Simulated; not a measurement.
Input:

Starting cell, Ge (diamond):

```
Ge
1.0
    0.00000     5.62196     5.62196
    2.81098     0.00000     2.81098
    2.81098     2.81098     0.00000
Ge
4
Cartesian
  0.00000   0.00000   0.00000
  2.81098   5.62196   2.81098
  1.40549   1.40549   1.40549
  1.40549   4.21647   4.21647
```

The atoms are displaced by Q × the pattern below (from a DFPT mode at L = (0.5, 0.0, 0.0), largest move 1; Q in Å), at fixed cell. It is one choice among 2 degenerate patterns. (q is in reciprocal vectors of the primitive cell; the cell shown is doubled to hold the pattern.)

```csv
atom,x,y,z
Ge1,0.285,-0.520,0.805
Ge2,-0.285,0.520,-0.805
Ge3,0.285,-0.520,0.805
Ge4,-0.285,0.520,-0.805
```

Calculation: LDA (plane waves to 420 eV, PAW, scalar-relativistic). k mesh 5×10×10 (Γ-centred), Fermi-Dirac smearing 0.05 eV. E stands for the smeared free energy. With partly filled bands, energies and forces of such displacements shift with the k mesh and the smearing. Ge was relaxed with its symmetry unable to fall. The relaxation of Ge began in C2/m and ended in this group. The zero of ΔE is the undisplaced structure.

The scan covers Q from -0.100 to 0.100 Å in 13 points.

Problem. Which space group does the distorted structure have?

Solution. P-1 (No. 2), lowered from Fd-3m.

Problem. What is the energy change at Q = 0.100 Å?

Solution. 18.6 meV/cell.

Problem. What harmonic wavenumber does the curvature at Q = 0 give?

Solution. 58 cm⁻¹.

(For displaced atoms, the force is minus the slope of the energy, and its curvature is a force constant, which sets phonon frequencies.)
